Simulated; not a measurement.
A starting guess for Mg:

```yaml
crystal:
  lattice:
    - [3.21000, 0.00000, 0.00000]
    - [-1.60500, 2.77994, 0.00000]
    - [0.00000, 0.00000, 5.21304]
  atoms:
    - { symbol: Mg, position: [0.33333, 0.66667, 0.75000] }
    - { symbol: Mg, position: [0.66667, 0.33333, 0.25000] }
```

What pressure does PBE (plane waves, PAW) find here?

-0.5 GPa.

Cell and atoms are relaxed under the start's symmetry. What changes?

The volume shrinks by 1.4 % and the energy changes by -1 meV/atom; space group P6_3/mmc. Structure at the end of this first relaxation, on a coarse k-mesh:
```yaml
crystal:
  lattice:
    - [3.21255, 0.00000, 0.00000]
    - [-1.60627, 2.78215, 0.00000]
    - [0.00000, 0.00000, 5.12933]
  atoms:
    - { symbol: Mg, position: [0.33333, 0.66667, 0.75000] }
    - { symbol: Mg, position: [0.66667, 0.33333, 0.25000] }
```

Symmetry was held in the PBE relaxation.

Potentials: the earlier of the program's two PAW sets.
